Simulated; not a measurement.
## Calculated electric field gradients for KPH₃O₄F

The cell is a Materials Project structure (computed, not necessarily an observed phase).

```cif
data_KPH3O4F
_symmetry_space_group_name_H-M 'P2_1/c'
_symmetry_Int_Tables_number 14
_cell_length_a 6.3768
_cell_length_b 7.4983
_cell_length_c 9.3719
_cell_angle_alpha 90.000
_cell_angle_beta 101.211
_cell_angle_gamma 90.000
loop_
_atom_site_label
_atom_site_type_symbol
_atom_site_symmetry_multiplicity
_atom_site_Wyckoff_symbol
_atom_site_fract_x
_atom_site_fract_y
_atom_site_fract_z
K K 4 e 0.8457 0.2750 0.9533
H5 H 4 e 0.8990 0.9795 0.7660
H9 H 4 e 0.3951 0.0178 0.8387
H13 H 4 e 0.3709 0.1728 0.4608
P P 4 e 0.6168 0.7944 0.8307
O21 O 4 e 0.6409 0.6323 0.9383
O22 O 4 e 0.4013 0.6171 0.3501
O25 O 4 e 0.5944 0.7801 0.1786
O29 O 4 e 0.8006 0.5768 0.3724
F F 4 e 0.9716 0.0300 0.6858
```

One atom of each set is listed.

Method: Kohn–Sham DFT, r2SCAN, plane waves and PAW, scalar-relativistic, 500 eV cutoff, Γ-centred 4×3×3 k-points, Fermi–Dirac smearing 0.02 eV.

C_Q = eQV_zz/h, which is 24.18 MHz for Q = 1 b and V_zz = 10²¹ V/m²; η = (V_xx − V_yy)/V_zz.

³⁹K: I = 3/2, Q = 60.30 mb; ²H: I = 1, Q = 2.858 mb; O-17: I = 5/2, Q = -25.58 mb. Q values from Pyykkö, Mol. Phys. 116, 1328 (2018).

Task: What field gradients does the calculation give at each kind of site?

Result: 

| site | atoms | first shell | V_zz (10²¹ V/m²) | η | C_Q (MHz) |
| --- | --- | --- | --- | --- | --- |
| K | 4 | 3 F at 2.62–3.33 Å, 8 O at 2.74–3.52 Å; also 1 K at 3.92 Å, 1 O at 4.02 Å | 1.59 | 0.92 | 2.31 |
| H5 | 4 | 1 F at 1.03 Å; also 1 O at 1.35 Å | 1.44 | 0.07 | 0.099 |
| H9 | 4 | 1 O at 1.02 Å; also 1 O at 1.53 Å | 2.25 | 0.10 | 0.156 |
| H13 | 4 | 1 O at 1.01 Å; also 1 O at 1.59 Å | 2.46 | 0.12 | 0.170 |
| P | 4 | 4 O at 1.51–1.57 Å | -2.75 | 0.98 | – |
| O21 | 4 | 1 H at 1.01 Å, 1 P at 1.57 Å, angle 111°; also 2 K at 2.97–3.31 Å | 11.23 | 0.85 | -6.95 |
| O22 | 4 | 1 H at 1.02 Å, 1 P at 1.57 Å, angle 115°; also 2 K at 2.90–3.08 Å | 11.14 | 0.76 | -6.89 |
| O25 | 4 | 1 P at 1.51 Å; also 2 H at 1.53–1.59 Å, 1 K at 2.87 Å | 8.16 | 0.55 | -5.05 |
| O29 | 4 | 1 P at 1.51 Å; also 1 H at 1.35 Å, 2 K at 2.74–2.92 Å | 8.31 | 0.35 | -5.14 |
| F | 4 | 1 H at 1.03 Å; also 3 K at 2.62–3.33 Å | 15.16 | 0.08 | – |

At H9 and H13 V_zz points along its bond to O (within 4°) in each case. At O25 and O29 V_zz points along its bond to P (within 11°) in each case. At H5 V_zz points along its bond to F (within 1°).

P, F have no stable isotope with a ground-state quadrupole moment in the table, so no C_Q is given.

The largest force is 0.3 eV/Å, so the atoms aren't at the calculated equilibrium and relaxing them would move these values. Where η is near 1 the sign of V_zz means little.

Time and hardware: the run behind this (40 atoms in its input) took 3.7 min of wall time on one thread of Arm Neoverse V1. The command was `dft run input.yaml --threads 1 --pin off --max-ram 2560MiB --backend cpu --events-out ev --progress --plain --runs-dir out`. The host was shared with other jobs. The program was a development build.
